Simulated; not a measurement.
BN in space group R3m (No. 160; B on 3a, N on 3a) at seven volumes, LDA (plane waves, PAW), shape and atoms relaxed at each. One row is withheld.

```json
[
 {"V (Å³/atom)": "7.874", "P (GPa)": "4.43"},
 {"V (Å³/atom)": "8.133", "P (GPa)": "?"},
 {"V (Å³/atom)": "8.393", "P (GPa)": "0.99"},
 {"V (Å³/atom)": "8.653", "P (GPa)": "-0.01"},
 {"V (Å³/atom)": "8.912", "P (GPa)": "-0.69"},
 {"V (Å³/atom)": "9.172", "P (GPa)": "-1.12"},
 {"V (Å³/atom)": "9.431", "P (GPa)": "-1.36"}
]
```

### Question
Fit the shown pressures and predict the withheld one.

### Answer
P = (3/2)B₀(x^(7/2) − x^(5/2))[1 + (3/4)(B′ − 4)(x − 1)] with x = (V₀/V)^(2/3). Least squares on the six rows gives V₀ = 8.649 Å³/atom, B₀ = 28.1 GPa, B′ = 12.08. At V = 8.133, x = 1.0419 and P = 2.45 GPa. The run itself gave 2.44 GPa.

The workflow started from a Materials Project entry (that database holds measured and hypothetical structures alike); the Crystallography Open Database copy checked does not list it. It is not the phase usual at ambient conditions (hexagonal BN, space group No. 194) but the rhombohedral stacking of the same kind of layers. The LDA relaxation kept the symmetry of its start; phonons on a q-mesh show no instability. A crystal of weakly bound layers computed without a dispersion correction: the cell and the soft elastic constants depend strongly on that.

Potentials: the later of the program's two PAW sets.
